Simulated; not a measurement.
Consider the following.

Cu3Au (Cu3Au type)

```
Cu3Au
1.0
    3.73477     0.00000     0.00000
    0.00000     3.73477     0.00000
    0.00000     0.00000     3.73477
Cu Au
3 1
Direct
  0.00000   0.50000   0.50000
  0.50000   0.50000   0.00000
  0.50000   0.00000   0.50000
  0.00000   0.00000   0.00000
```

The volume is varied about the relaxed value V₀ at fixed cell shape. Symmetry pins the atoms to their sites.

All values below come from r2SCAN (plane waves to 500 eV, PAW, scalar-relativistic). k mesh 13×13×13 (Γ-centred), Fermi-Dirac smearing 0.05 eV. E stands for the smeared free energy. Compression counts positive. Cu3Au is run without spin polarisation. Cu3Au was relaxed with its symmetry unable to fall. Spin-orbit coupling is left out, though Au is heavy. The zero of ΔE is the relaxed starting cell.

The scan covers V/V₀ from 0.840 to 1.160 in 13 points.

What pressure does the cell carry at V/V₀ = 0.840?

44.1 GPa.

What is ΔE at V/V₀ = 0.840?

240 meV/atom.

What is ΔE at V/V₀ = 1.160?

122 meV/atom.

(A scan under strain: stresses follow from slopes of the energy per volume, elastic moduli from its curvatures.)
